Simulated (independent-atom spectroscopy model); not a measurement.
k-ratios are calculated against notional pure-element standards by Monte Carlo with 8000 tracks; absorption is included, secondary fluorescence is not, and H to Be give no line.

Q: At 10 keV and take-off angle 40° a compound of density 3.908 g/cm³ gives the k-ratios Ce Lα 0.654, Mg Kα 0.190. It holds only these elements. What is its simplest formula?

A: The composition follows by iterating the matrix correction: CeMg₂, with mass fractions Ce 74.2 %, Mg 25.8 %. The matrix corrections, mass fraction over k-ratio, are Ce 1.14, Mg 1.36; the escaping fractions of the generated X-rays are Ce 0.98, Mg 0.54.

Run: 0.45 s of CPU time on 1 thread of Intel(R) Xeon(R) Processor @ 2.60GHz (shared host), peak memory 0.87 GiB. The time includes the standards where they had not yet been cached.
